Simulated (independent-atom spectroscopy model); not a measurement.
# Angle-resolved photoemission from 7.9 nm ZrO₂ on Al₂O₃

Simulated: angle-resolved photoelectron peak ratio of a uniform film on a substrate, with effective attenuation lengths from TPP-2M inelastic mean free paths (nominal band gaps) corrected for elastic scattering by the single-scattering albedo, Dirac-Hartree-Slater cross sections, magic-angle geometry in the dipole approximation. Angles are from the surface normal. Film ZrO₂ (5.1 g/cm³) on Al₂O₃ (3.95 g/cm³), photon energy 1253.6 eV, peaks Zr 3p3/2 (film) and Al 2s (substrate).

Attenuation lengths: 1.60 nm for the film peak in the film, 1.90 nm for the substrate peak in the film and 2.39 nm in the substrate.

The ratio is R = R∞·[1 − exp(−d/(L_f cos θ))]/exp(−d/(L_s cos θ)), with L_f and L_s the first two lengths and R∞ = 2.305 the ratio of the bulk signals, which holds the third.

| emission angle (°) | film/substrate ratio |
| --- | --- |
| 0 | 146 |
| 10 | 156 |
| 20 | 191 |
| 30 | 279 |
